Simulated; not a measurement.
Al2O3 (space group Cmc2_1)

```cif
data_Al4O6
_chemical_formula_sum 'Al4 O6'
_space_group_name_H-M_alt 'P 1'
_space_group_IT_number 1
_cell_length_a 5.58514
_cell_length_b 5.58514
_cell_length_c 4.94058
_cell_angle_alpha 90.000
_cell_angle_beta 90.000
_cell_angle_gamma 59.353
loop_
_space_group_symop_operation_xyz
  'x, y, z'
loop_
_atom_site_label
_atom_site_type_symbol
_atom_site_fract_x
_atom_site_fract_y
_atom_site_fract_z
_atom_site_occupancy
Al1 Al 0.99257 0.67179 0.43123 1
Al2 Al 0.00743 0.32821 0.93123 1
Al3 Al 0.32821 0.00743 0.43123 1
Al4 Al 0.67179 0.99257 0.93123 1
O1 O 0.78132 0.21868 0.99119 1
O2 O 0.21868 0.78132 0.49119 1
O3 O 0.89843 0.65879 0.08704 1
O4 O 0.10157 0.34121 0.58704 1
O5 O 0.34121 0.10157 0.08704 1
O6 O 0.65879 0.89843 0.58704 1
```

The volume is varied about the relaxed value V₀ at fixed cell shape. The atoms relax within the cell's symmetry.

These are PBEsol (plane waves to 420 eV, PAW, scalar-relativistic) values and carry that method's errors. k mesh 7×7×7 (Γ-centred), Fermi-Dirac smearing 0.05 eV. E stands for the smeared free energy. With the shape held, the modulus is that of even scaling; a crystal free to change shape is softer. Al2O3 was relaxed with its symmetry unable to fall. This structure of Al2O3 comes from the Materials Project and wasn't matched to a measured cell, so whether it has been observed is unchecked; the measured ambient cells at hand have space group No. 167. ΔE is measured from the relaxed starting cell.

```tsv
V (Å³/atom)	ΔE (meV/atom)
12.463	12.4
12.596	8.7
12.729	5.7
12.861	3.2
12.994	1.5
13.126	0.4
13.259	0.0
13.391	0.4
13.524	1.5
13.657	3.4
13.789	6.1
13.922	9.6
14.054	13.9
```

**Question.** What is the fitted pressure derivative B₀′?

**Answer.** -3.8.

**Question.** What bulk modulus at fixed cell shape B₀ follows from a third-order Birch-Murnaghan fit?

**Answer.** 89.5 GPa.

(A scan under strain: stresses follow from slopes of the energy per volume, elastic moduli from its curvatures.)
